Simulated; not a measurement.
Relaxed NbN (rock salt):

```xyz
4
Lattice="0.0000 4.4112 4.4112 2.2056 2.2056 4.4112 2.2056 2.2056 0.0000" Properties=species:S:1:pos:R:3 pbc="T T T"
N      0.0000     0.0000     0.0000
N      2.2056     4.4112     6.6168
Nb     2.2056     6.6168     6.6168
Nb     2.2056     4.4112     4.4112
```

The atoms are displaced by Q × the pattern below (from a DFPT mode at X = (0.5, 0.5, 0.0), largest move 1; Q in Å), at fixed cell. It is one choice among 2 degenerate patterns. (q is in reciprocal vectors of the primitive cell; the cell shown is doubled to hold the pattern.)

| atom | x | y | z |
|---|---|---|---|
| N1 | 0.000 | 0.965 | 0.000 |
| N2 | 0.000 | -0.965 | 0.000 |
| Nb3 | 0.000 | -1.000 | 0.000 |
| Nb4 | 0.000 | 1.000 | 0.000 |

Level of theory: r2SCAN (plane waves to 500 eV, PAW, scalar-relativistic). k mesh 18×18×18 (Γ-centred), Fermi-Dirac smearing 0.05 eV. With partly filled bands, energies and forces of such displacements shift with the k mesh and the smearing. NbN is run without spin polarisation. NbN was relaxed with its symmetry unable to fall. This is a high-temperature form of NbN.

At one point of the scan the forces (eV/Å) are:

```
atom     Fx      Fy     Fz
----  -----  ------  -----
N1    0.000   0.577  0.000
N2    0.000  -0.577  0.000
Nb3   0.000  -1.396  0.000
Nb4   0.000   1.396  0.000
```

Which point is it?
A) Q = -0.275 Å
B) Q = -0.138 Å
C) Q = 0.046 Å
D) Q = -0.229 Å

D, Q = -0.229 Å

(A displaced cell: forces are minus the slopes of the energy, force constants its curvatures, and phonons follow from these.)
